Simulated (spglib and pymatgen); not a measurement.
**WSe₂ in P-6m2**

```cif
data_Se2W
_chemical_formula_sum 'W1 Se2'
_space_group_name_H-M_alt 'P-6m2'
_space_group_IT_number 187
_space_group_name_Hall 'P -6 2'
_cell_length_a 3.31794
_cell_length_b 3.31794
_cell_length_c 16.65814
_cell_angle_alpha 90.000
_cell_angle_beta 90.000
_cell_angle_gamma 120.000
loop_
_atom_site_label
_atom_site_type_symbol
_atom_site_symmetry_multiplicity
_atom_site_Wyckoff_symbol
_atom_site_fract_x
_atom_site_fract_y
_atom_site_fract_z
_atom_site_occupancy
W1 W 1 a 0.00000 0.00000 0.00000 1
Se1 Se 2 h 0.33333 0.66667 0.09979 1
```

Problem. How many optical modes are there at Γ, of which symmetry, and which show in IR and Raman spectra?

Solution. Point group -6m2, 3 atoms in the primitive cell, 9 modes. Γ = A1' + 2E' + 2A2'' + E''. Acoustic: E' + A2''. IR active: E' + A2''. Raman active: A1' + E' + E''. Silent: none. (Labels as in phonopy's character tables, standard setting.)

Problem. State what symmetry allows for the dielectric, piezoelectric and elastic tensors.

Solution. 
| Property | Value |
|---|---|
| Point group | -6m2 |
| Centre of inversion | no |
| Chiral (Sohncke) group | no |
| Spontaneous polarisation | forbidden |
| Dielectric tensor | 2 independent; non-zero ε11, ε22, ε33 |
| Piezoelectric tensor | 1 independent; non-zero d16, d21, d22 |
| Elastic tensor | 5 independent; non-zero C11, C12, C13, C22, C23, C33, C44, C55, C66 |

(Cartesian frame: a along x, b in the xy plane; Voigt indices.)

Coordinates from mp-1023936 of the Materials Project (computed, not measured). By spglib and pymatgen, symprec 0.01 Å.
